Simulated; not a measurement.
KBr (rock salt, Fm-3m) at seven volumes, DFT-PBE with PAW potentials, scaled uniformly. One row is withheld.

| V (Å³/atom) | P (GPa) | gap on the k-mesh (eV) |
|---|---|---|
| 34.296 | 1.59 | 4.56 |
| 35.427 | ? | ? |
| 36.558 | 0.44 | 4.39 |
| 37.688 | 0.00 | 4.31 |
| 38.819 | -0.37 | 4.24 |
| 39.950 | -0.68 | 4.17 |
| 41.080 | -0.94 | 4.10 |

Fit the shown pressures and predict the withheld one.

P = (3/2)B₀(x^(7/2) − x^(5/2))[1 + (3/4)(B′ − 4)(x − 1)] with x = (V₀/V)^(2/3). Least squares on the six rows gives V₀ = 37.688 Å³/atom, B₀ = 13.4 GPa, B′ = 4.82. At V = 35.427, x = 1.0421 and P = 0.96 GPa. The run itself gave 0.97 GPa.

Do the same for the gap.

A parabola in y = ln(V/V₀) gives E_g = 4.31 + (-2.5)y + (1)y² eV; at y = -0.0619 that is 4.47 eV. The run gave 4.47 eV.

The PBE relaxation kept the symmetry of its start; phonons on a q-mesh show no instability. Spin–orbit coupling is left out wherever it is not named.

Potentials: the later of the program's two PAW sets.
